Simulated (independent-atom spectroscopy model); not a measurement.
## Ta₂N: electron backscattering and penetration

Material: Ta₂N, density 15.606 g/cm³ (from a DFT-relaxed cell). Simulated by single-scattering Monte Carlo in a thick homogeneous target (6000 tracks per energy, so values carry statistical noise): Dirac partial-wave elastic cross sections of free atoms and continuous slowing down by the Joy-Luo formula, without straggling or secondary electrons. Tracks are followed down to 3 % of the beam energy or 100 eV, whichever is larger.

Beam tilt 30° from the normal.

```
beam (keV)  backscatter coefficient  mean exit energy / beam energy  depth holding 99 % of tracks (nm)  median deposition depth (nm)  radius holding 90 % of exits (nm)
         5                     0.47                            0.75                                 78                            21                                 38
         7                     0.48                            0.77                                130                            35                                 64
        30                     0.51                            0.79                               1200                           330                                620
```

Run: 1.1 s of CPU time on 1 thread of Intel(R) Xeon(R) Processor @ 2.60GHz (shared host), peak memory 0.87 GiB.
